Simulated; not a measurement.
EuNbO3:
```xyz
5
Lattice="4.0076 0.0000 0.0000 0.0000 4.0076 0.0000 0.0000 0.0000 4.0076" Properties=species:S:1:pos:R:3 pbc="T T T"
Eu     2.0038     2.0038     2.0038
Nb     0.0000     0.0000     0.0000
O      2.0038     0.0000     0.0000
O      0.0000     2.0038     0.0000
O      0.0000     0.0000     2.0038
```
Starting moments (μB, in the order of the atoms Eu Nb O O O): 6.9 -0.1 0.0 0.0 0.0.

Relaxed with PBEsol.

Question: Tabulate the valence density and the electron localisation function along the shortest Eu–O contact (2.83 Å), PBEsol in a plane-wave PAW code.

Answer: 

```tsv
distance from Eu (Å)	density (e/Å³)	ELF
0.28	11.17	0.22
0.43	7.67	0.60
0.57	4.79	0.77
0.71	2.80	0.79
0.85	1.53	0.74
0.99	0.79	0.61
1.13	0.40	0.35
1.28	0.22	0.13
1.42	0.15	0.06
1.56	0.15	0.09
1.70	0.21	0.27
1.84	0.33	0.55
1.98	0.59	0.73
2.13	1.11	0.81
2.27	2.20	0.81
2.41	4.00	0.75
2.55	5.92	0.57
```

The density is the valence pseudo-density with augmentation charge, so density and ELF within about 1 Å of a nucleus are not all-electron values.

Space group Pm-3m (cubic perovskite). The workflow started from an entry of the Crystallography Open Database (COD, 500 K), which files this formula under 3 space groups. Whether it is the stable phase at ambient conditions was not checked. The cell was relaxed with PBEsol under the symmetry of its start; whether a distortion lowers the energy is not shown. Spin order of the final state: ferromagnetic, chosen from 4 collinear starts compared on coarse meshes (ties went to the first, and starts can fall back to one state), not a proven ground state. Caveat: open 4f shells can settle in a state that is not the lowest. No Hubbard U is applied. Scalar-relativistic: spin–orbit coupling is off unless named, which matters more the heavier the elements.

Potentials: the later of the program's two PAW sets.
